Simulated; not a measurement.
A geometry of GaCo away from equilibrium: step 10 of the relaxation of a generated cell, GaCo placed in the AFLOW prototype AB_hP2_187_d_a (B_h, as in WC). Level of theory: PBEsol (plane waves to 420 eV, PAW, scalar-relativistic). Γ-centred k-mesh 12×12×11 on the run's cell (coarser than for final values), Fermi–Dirac smearing 0.05 eV.

```xyz
2
Lattice="2.7663 0.0000 0.0000 -1.3832 2.3957 0.0000 0.0000 0.0000 3.6050" Properties=species:S:1:pos:R:3:forces:R:3 pbc="T T T" free_energy=-8836.556 pressure_GPa=3.2
Ga     0.0000     0.0000     0.0000    0.0000    0.0000    0.0000
Co     1.3832     0.7986     1.8025    0.0000    0.0000    0.0000
```

Positions in Å, forces in eV/Å, free energy of the cell in eV (comparable only within this code, potentials and settings). Largest force: all forces are below 0.005 eV/Å; the geometry lies 0.01 eV/atom above the end of its relaxation.

Spin-polarised start, with parallel moments on Co.

Spin state reached: ferromagnetic (net 0.33 μB/atom), from parallel starting moments; other spin orders were not run from this start.

The run could not lose the symmetry of its start; a randomly shaken copy of 4 atoms returns to this structure.

All atoms sit on sites fixed by symmetry, so only the cell could relax.

The end of the path is a generated cell of GaCo: the first start was made by placing the elements on the sites of a structure type, and the end was not matched to a known phase here, so it may be hypothetical.
